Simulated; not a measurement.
IrRh:
```
IrRh
1.0
    1.35159     0.78034     4.40959
   -1.35159     0.78034     4.40959
    0.00000    -1.56068     4.40959
Ir Rh
1 1
Direct
  0.00000   0.00000   0.00000
  0.50000   0.50000   0.50000
```

Relaxed with r²SCAN. Special points in fractions of this cell's reciprocal vectors: Γ (0.000, 0.000, 0.000); T (0.500, 0.500, 0.500); H2 (0.812, 0.188, 0.500); H0 (0.500, -0.188, 0.188); L (0.500, 0.000, 0.000); S0 (0.344, -0.344, 0.000); S2 (0.656, 0.000, 0.344); F (0.500, 0.000, 0.500).

Question: List the band energies nearest the Fermi level at these points for r²SCAN in a plane-wave PAW code.

Answer: In eV from the Fermi level; about four levels below and three above (degenerate sets whole), none deeper than 8.9 eV; … stands for higher levels left out; points with the same levels are listed once.

| k | below | above |
|---|---|---|
| Γ | -3.43 -3.43 -1.18 -1.18 | 0.13 0.81 0.81 |
| T | -1.17 -1.17 -0.72 -0.72 | … |
| H2 | -3.64 -3.19 -1.67 -1.62 | 0.30 0.63 6.41 |
| L | -3.23 -3.10 -1.90 -1.70 | 0.49 1.41 3.76 |
| S0 | -3.83 -3.16 -1.84 -1.34 | 0.10 0.59 6.20 |
| F | -7.21 -6.68 -3.68 -3.64 | 0.09 0.41 0.66 |

Space group R-3m. The workflow started from a Materials Project entry (that database holds measured and hypothetical structures alike); the Crystallography Open Database copy checked does not list it. With Ir and Rh taken as one species the cell has the higher symmetry Fm-3m, so it may be an ordered model of a mixed-site phase. Its standing as an ambient phase is unchecked. The cell was relaxed with r²SCAN under the symmetry of its start; of distortions, only those at the zone centre were tested. The run is not spin-polarised. Scalar-relativistic: spin–orbit coupling is off unless named, which matters more the heavier the elements.

Potentials: the later of the program's two PAW sets.
